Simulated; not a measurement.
Sensitivity of the gradients in Ba₂Cd₃P₄H₂O₁₆ to the input

Cell: a measured structure from the Crystallography Open Database (COD), ions relaxed with PBE at fixed cell.

Space group P2_1/c (No. 14); a = 8.0920, b = 9.1506, c = 9.8208 Å, β = 100.87°.

```csv
site,Wyckoff,site symmetry,x,y,z
Ba,4e,1,0.0777,0.0203,0.2333
Cd5,2d,-1,0.5000,0.0000,0.5000
Cd7,4e,1,0.6077,0.1392,0.1078
H,4e,1,0.1080,0.1659,0.5817
P15,4e,1,0.3605,0.2977,0.2721
P19,4e,1,0.8566,0.2161,0.4478
O23,4e,1,0.3889,0.1343,0.3100
O27,4e,1,0.1678,0.3264,0.2295
O31,4e,1,0.4354,0.3996,0.3946
O35,4e,1,0.4448,0.3252,0.1448
O39,4e,1,0.8506,0.3777,0.4959
O43,4e,1,0.0478,0.1629,0.4778
O47,4e,1,0.7526,0.1220,0.5301
O51,4e,1,0.8116,0.2019,0.2894
```

One atom of each set is listed.

Reference run. Level of theory: DFT, PBE, plane waves and PAW, scalar-relativistic, 420 eV cutoff, Γ-centred 3×3×3 k-points, Fermi–Dirac smearing 0.02 eV.

Task: The input is changed as follows: `hamiltonian.dispersion`: not typed → d3bjatm; `kpoints.mp_grid.grid`: [3, 3, 3] → [1, 1, 1]. What happens to V_zz (10²¹ V/m²) and η?

Result: 

| site | V_zz reference | η reference | V_zz changed | η changed |
| --- | --- | --- | --- | --- |
| Ba | -5.16 | 0.90 | -5.11 | 0.93 |
| Cd5 | 3.47 | 0.70 | 3.53 | 0.70 |
| Cd7 | 8.35 | 0.75 | 8.35 | 0.76 |
| H | 1.71 | 0.13 | 1.71 | 0.13 |
| P19 | 2.67 | 0.18 | 2.66 | 0.18 |
| O23 | 8.83 | 0.20 | 8.72 | 0.21 |
| O27 | 8.48 | 0.13 | 8.46 | 0.15 |
| O31 | 8.87 | 0.89 | 8.87 | 0.90 |
| O35 | 9.11 | 0.74 | 9.13 | 0.74 |
| O39 | 7.84 | 0.30 | 7.79 | 0.30 |
| O47 | 8.73 | 0.25 | 8.73 | 0.25 |
| O51 | 9.07 | 0.17 | 9.10 | 0.16 |

The largest change of V_zz is on O23, from 8.83 to 8.72. The whole tensor moves most on Ba, by 0.25 along its most changed direction. In per cent, |V_zz| changes by -1 on Ba, 0 to +2 on Cd, 0 on H, 0 on P, -1 to 0 on O (all sites that start above 0.5). The table leaves out 2 of the 14 sites, with |V_zz| up to 10.34; their tensors move by 0.05 at most along any direction. The statements above cover all sites. The dispersion term itself leaves the density as it is. In the changed run the k-mesh is coarser than the standard one, so its values aren't converged ones.

On the reference run: Without spin–orbit coupling (the program notes it for Ba and Cd) the gradients can shift by some per cent, and by up to a factor of two, as the program warns. The entry's hydrogen positions were far off; the other atoms hardly move on relaxation.

Time and hardware: of two timed runs behind this (inputs of 54 atoms), the shorter took 8.3 s of wall time and the longer 5.1 min, on 4 threads of Arm Neoverse V2. Launch command: `dft run input.yaml --threads 4 --pin off --max-ram 8192MiB --backend cpu --events-out ev --progress --plain --runs-dir out`. The hosts were shared with other jobs. The program was a development build.
